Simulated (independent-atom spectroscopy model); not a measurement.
**X-ray reflectivity of ZnO / GaN / SiO₂**

Model calculation of the specular X-ray reflectivity by Parratt recursion with Névot-Croce roughness and Henke factors; no beam divergence or background; θ is the grazing angle of incidence, not 2θ. Photon energy 17479.3 eV; layers from the top.

```
layer  density (g/cm³)  thickness (nm)  roughness of its top (nm)
  ZnO             5.27            11.1                       0.63
  GaN             5.95            2.74                       0.91
 SiO₂              2.2       substrate                       0.51
```

```
θ (°)  log₁₀ R
 0.08    -0.02
 0.11    -0.05
 0.14    -0.17
 0.17    -0.59
  0.2    -2.01
 0.23    -1.75
 0.26    -1.64
 0.29    -2.05
 0.32    -3.29
 0.35    -2.92
 0.38    -2.54
 0.41    -2.69
 0.44    -3.30
 0.47    -4.77
  0.5    -3.50
 0.53    -3.32
 0.56    -3.57
 0.59    -4.39
 0.62    -4.87
 0.65    -4.09
 0.68    -4.04
 0.71    -4.39
 0.74    -5.59
 0.77    -5.18
  0.8    -4.67
 0.83    -4.71
 0.86    -5.17
 0.89    -7.00
 0.92    -5.62
 0.95    -5.27
 0.98    -5.38
 1.01    -5.92
 1.04    -7.33
 1.07    -6.15
  1.1    -5.90
 1.13    -6.07
 1.16    -6.67
 1.19    -7.45
 1.22    -6.72
 1.25    -6.57
 1.28    -6.79
 1.31    -7.40
 1.34    -7.78
 1.37    -7.33
  1.4    -7.26
 1.43    -7.52
 1.46    -8.07
 1.49    -8.24
 1.52    -7.97
 1.55    -7.98
```

The reflectivity stays below one half from 0.17° on. Away from its ends the grid shows 10 minima deeper than 0.02 in log₁₀ R, and log₁₀ R is -8.0 at 1.55°.
